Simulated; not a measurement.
**Relaxation of AcI (space group P6_3/mmc, from a cell of LaI), step by step**

Level of theory: DFT, LDA, scalar-relativistic, no spin polarisation; plane waves to 600 eV with PAW datasets, 6×6×2 k-mesh, Gaussian smearing of 0.05 eV; PAW files: the program's generated set soft_2.

The structure was built from a prototype; whether the compound forms in it isn't claimed.

```yaml
crystal:
  lattice:
    - [4.3647332044, 1.0e-10, 0.0]
    - [-2.1823666022, 3.7799698357, 0.0]
    - [0.0, 0.0, 10.7885256398]
  atoms:
    - { symbol: Ac, position: [0.0, 0.0, 0.0] }
    - { symbol: Ac, position: [0.0, 0.0, 0.5] }
    - { symbol: I, position: [0.3333333333, 0.6666666667, 0.25] }
    - { symbol: I, position: [0.6666666667, 0.3333333333, 0.75] }
basis:
  ecutwfc: 600
  ecutrho_ratio: 5
kpoints:
  mp_grid: { grid: [6, 6, 2] }
hamiltonian:
  xc: lda
scf:
  occupations: { method: gaussian, width: 0.05 }
output:
  forces: true
  stress: true
  eigenvalues: true
relax:
  f_tol: 0.04
  max_steps: 40
  cell: { stress_tol: 0.4, fix: [volume] }
```

Launched as:
```sh
dft run input.yaml --threads 4 --pin off --max-ram 4096MiB --backend cpu --events-out ev --progress --plain --runs-dir out
```

Positions (Å) and forces (eV/Å) at the first step:

```xyz
4
Lattice="4.365 0.000 0.000 -2.182 3.780 0.000 0.000 0.000 10.789" Properties=species:S:1:pos:R:3:forces:R:3 pbc="T T T"
Ac    0.000    0.000    0.000    0.000    0.000    0.000
Ac    0.000    0.000    5.394    0.000    0.000    0.000
I     0.000    2.520    2.697    0.000    0.000    0.000
I     2.182    1.260    8.091    0.000    0.000    0.000
```

Q: Where does the relaxation end?

A: After 3 further evaluations the energy is 12.8 meV/atom lower and the largest force component 0.000 eV/Å; space group P6_3/mmc. The volume was held, and the pressure there is -6.0 GPa, so this isn't the equilibrium cell, whose volume is 34.2 against 44.5 Å³/atom here.
```xyz
4
Lattice="4.273 0.000 0.000 -2.136 3.700 0.000 0.000 0.000 11.258" Properties=species:S:1:pos:R:3 pbc="T T T"
Ac    0.000    0.000    0.000
Ac    0.000    0.000    5.629
I     0.000    2.467    2.815
I     2.136    1.233    8.444
```

The course:

| step | E − E(end) (meV/atom) | largest force component (eV/Å) | P (GPa) | a (Å) | b (Å) | c (Å) | accepted |
| --- | --- | --- | --- | --- | --- | --- | --- |
| 1 | 12.76 | 0.000 | -6.19 | 4.365 | 4.365 | 10.789 | yes |
| 2 | 1.37 | 0.000 | -6.09 | 4.307 | 4.307 | 11.080 | yes |
| 3 | 0.01 | 0.000 | -6.01 | 4.273 | 4.273 | 11.258 | yes |
| 4 | 0.00 | 0.000 | -6.01 | 4.273 | 4.273 | 11.258 | yes |

Late in the path the plane-wave basis is renewed for the changed cell, which shifts energy and pressure at the same geometry (Pulay error), so rows before the renewal hold an offset.

Step 3 in full:

```xyz
4
Lattice="4.273 0.000 0.000 -2.136 3.700 0.000 0.000 0.000 11.258" Properties=species:S:1:pos:R:3:forces:R:3 pbc="T T T"
Ac    0.000    0.000    0.000    0.000    0.000    0.000
Ac    0.000    0.000    5.629    0.000    0.000    0.000
I     0.000    2.467    2.815    0.000    0.000    0.000
I     2.136    1.233    8.444    0.000    0.000    0.000
```

Run time: 39 s on 4 threads of Arm Neoverse N1, on a shared host, peak memory 1 GiB.

No spin–orbit coupling, a notable omission for heavy elements. The k-mesh is coarse, so small energy differences aren't converged.
